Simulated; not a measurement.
NiSb:
```cif
data_Ni2Sb2
_chemical_formula_sum 'Ni2 Sb2'
_space_group_name_H-M_alt 'P63/mmc'
_space_group_IT_number 194
_space_group_name_Hall '-P 6c 2c'
_cell_length_a 3.91427
_cell_length_b 3.91427
_cell_length_c 5.07411
_cell_angle_alpha 90.000
_cell_angle_beta 90.000
_cell_angle_gamma 120.000
loop_
_atom_site_label
_atom_site_type_symbol
_atom_site_symmetry_multiplicity
_atom_site_Wyckoff_symbol
_atom_site_fract_x
_atom_site_fract_y
_atom_site_fract_z
_atom_site_occupancy
Ni1 Ni 2 a 0.00000 0.00000 0.00000 1
Sb1 Sb 2 c 0.33333 0.66667 0.25000 1
```

Relaxed with PBEsol.

Task: Decompose the optical modes at the zone centre into irreducible representations, and say which are infrared and Raman allowed.

Result: Point group 6/mmm: Γ_opt = A2u + B1g + B2u + E1u + E2g + E2u. Infrared: A2u, E1u. Raman: E2g.

Task: Assign frequencies (DFPT, PBEsol (plane waves, PAW)).

Result: E2u 137, E2g 137, B1g 149, A2u 165, E1u 216, B2u 266 cm⁻¹.

Subscripts of B labels follow the axes of the standard setting.

Space group P6_3/mmc (NiAs type). Symmetry was held in the PBEsol relaxation; of distortions, only those at the zone centre were tested. The workflow began spin-polarised and lost its moments. As this level gives no gap, phonon frequencies hold no LO–TO term and depend on the k-mesh and smearing (Fermi–Dirac, 0.1 eV here). Spin–orbit coupling is left out wherever it is not named.

Potentials: the later of the program's two PAW sets.
